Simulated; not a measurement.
Ba₂HfO₄:
```cif
data_Ba4Hf2O8
_chemical_formula_sum 'Ba4 Hf2 O8'
_space_group_name_H-M_alt 'I4/mmm'
_space_group_IT_number 139
_space_group_name_Hall '-I 4 2'
_cell_length_a 4.14679
_cell_length_b 4.14679
_cell_length_c 13.33409
_cell_angle_alpha 90.000
_cell_angle_beta 90.000
_cell_angle_gamma 90.000
loop_
_atom_site_label
_atom_site_type_symbol
_atom_site_symmetry_multiplicity
_atom_site_Wyckoff_symbol
_atom_site_fract_x
_atom_site_fract_y
_atom_site_fract_z
_atom_site_occupancy
Ba1 Ba 4 e 0.00000 0.00000 0.35264 1
Hf1 Hf 2 a 0.00000 0.00000 0.00000 1
O1 O 4 c 0.00000 0.50000 0.00000 1
O2 O 4 e 0.00000 0.00000 0.15739 1
```
(The calculation used a cell of 7 atoms; values per cell refer to that cell.)

Relaxed at zero pressure with plane-wave PAW PBEsol.

### Question
The volume is raised by 6 % and shape and atoms relax at that volume. What pressure results, and how do the axes share the change?

### Answer
-6.0 GPa; a 1.8 %, b 1.8 %, c 2.4 %; the energy rises by 20 meV/atom.

### Question
The gap sampled on the k-mesh is 3.38 eV before. And after?

### Answer
3.39 eV.

### Question
Give the new structure.

### Answer

Space group I4/mmm (No. 139); a = b = 4.220 Å, c = 13.650 Å, α = β = γ = 90.00°

| atom | site | symmetry | x | y | z |
|---|---|---|---|---|---|
| Ba | 4e | 4mm | 0.0000 | 0.0000 | 0.3539 |
| Hf | 2a | 4/mmm | 0.0000 | 0.0000 | 0.0000 |
| O | 4c | mmm. | 0.0000 | 0.5000 | 0.0000 |
| O | 4e | 4mm | 0.0000 | 0.0000 | 0.1547 |

The phase is kept; no other phase was compared at this pressure.

The first step of the workflow began from a Materials Project structure, measured or hypothetical; the Crystallography Open Database copy checked does not list it. Its standing as an ambient phase is unchecked. The PBEsol relaxation kept the symmetry of its start; whether a distortion lowers the energy is not shown. No spin polarisation was allowed. Scalar-relativistic: spin–orbit coupling is off unless named, which matters more the heavier the elements.

Potentials: the later of the program's two PAW sets.
